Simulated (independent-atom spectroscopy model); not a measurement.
Model calculation of the refractive index n = 1 − δ + i β from Henke atomic scattering factors, independent atoms; the tables cover 30 eV to 30 keV.

The intended calculation: Rb₂CuBiI₆, density 4.76 g/cm³, photon energy 1253.6 eV.

Question: This was typed. What does the program do?

```yaml
formula: Rb2CuBiI6
density: 4.76   # g/cm3
photon_energy: 5   # eV
```

Answer: It refuses the input: photon energy outside the tables. The typed 5 eV is below 30 eV. The sound input gives δ = 4.176e-04 and β = 1.860e-04.
